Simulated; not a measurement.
BaInHO2:
```yaml
crystal:
  lattice:
    - [4.28398, 0.00000, 0.00000]
    - [0.00000, 4.28398, 0.00000]
    - [0.00000, 0.00000, 3.88065]
  atoms:
    - { symbol: Ba, position: [0.50000, 0.50000, 0.50000] }
    - { symbol: In, position: [0.00000, 0.00000, 0.00000] }
    - { symbol: O, position: [0.50000, 0.00000, 0.00000] }
    - { symbol: O, position: [0.00000, 0.50000, 0.00000] }
    - { symbol: H, position: [0.00000, 0.00000, 0.50000] }
```

x, y and z are the axes in which the lattice vectors are written.

### Question
Give the high-frequency dielectric tensor and the Born effective charge tensors of the independent atoms from DFPT, DFT-PBEsol with PAW potentials.

### Answer

ε∞:
```
5.29  0.00  0.00
0.00  5.29  0.00
0.00  0.00  5.90
```
Z* of atom 1 (Ba), rows: field, columns: displacement, in e:
```
2.66  0.00  0.00
0.00  2.66  0.00
0.00  0.00  3.02
```
Z* of atom 2 (In), rows: field, columns: displacement, in e:
```
3.58  0.00  0.00
0.00  3.58  0.00
0.00  0.00  3.26
```
Z* of atom 3 (O), rows: field, columns: displacement, in e:
```
-3.29   0.00   0.00
 0.00  -2.15   0.00
 0.00   0.00  -2.28
```
Z* of atom 5 (H), rows: field, columns: displacement, in e:
```
-0.81   0.00   0.00
 0.00  -0.81   0.00
 0.00   0.00  -1.71
```

Space group P4/mmm. The start of the workflow was typed in or built on a structure type; neither database checked (COD, Materials Project) lists it. Its standing as an ambient phase is unchecked. The cell was relaxed with PBEsol under the symmetry of its start. At this level the phase is dynamically unstable (imaginary phonons). Spin–orbit coupling is left out wherever it is not named.

Potentials: the earlier of the program's two PAW sets. The files were generated under PBE; for other functionals the program regenerates the frozen cores, and for LDA and PBEsol the local potential too.
